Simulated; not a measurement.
## Is this In5Sb3As2 stable against decomposition?

All numbers below come from DFT PBE, scalar-relativistic, plane waves, PAW. All cells share a 420 eV cutoff and Γ-centred k meshes spaced at most about 0.3 Å⁻¹ (about 0.25 or finer for metals, 2π included). No spin polarisation.

Energies over the elements count from the elements' standard structures at the same level, with no fitted energy shifts.

These are static total energies at zero pressure. Spin–orbit coupling, which can matter for Sb, is left out. The reference form of As is held partly by dispersion forces, which this level lacks.

The competitors are the elements and 9 reference phases of this chemical system (from databases or known types, among them In2Sb, In2SbAs, In3As, In3Sb, In5Sb3, InAs, InSb, InSb3), relaxed at the same level; other known phases may be missing.

The candidate was reached from: As/Sb ordered on a cell of InSb, changed on relaxing.

```xyz
10
Lattice="6.6099 0.0000 0.0000 0.0000 5.5742 0.0000 -0.3005 0.0000 7.3290" Properties=species:S:1:pos:R:3 pbc="T T T"
In    3.3050    0.0000    0.0000
In    5.8617    0.0000    1.5209
In    1.9208    0.0000    2.8204
In    4.3886    0.0000    4.5086
In    0.4477    0.0000    5.8081
Sb    5.0311    2.7871    3.0159
Sb    1.2783    2.7871    4.3131
Sb    0.0000    2.7871    0.0000
As    2.4105    2.7871    1.6763
As    3.8989    2.7871    5.6527
```

Task: Into what would it decompose?

Result: Its formation energy is 0.085 eV/atom. The lowest competing mixture at this composition is this:

```
phase      space group  source  share of atoms  ΔE_f (eV/atom)
 InAs  F-43m (No. 216)     COD          0.4000          -0.244
 InSb  F-43m (No. 216)     COD          0.6000          -0.128
```

The mixture lies at -0.174 eV/atom, and the candidate lies 0.26 eV/atom above it. The candidate matches no cell in the subsets of the Crystallography Open Database and the Materials Project at hand. The margin is far too high for a likely synthesis.
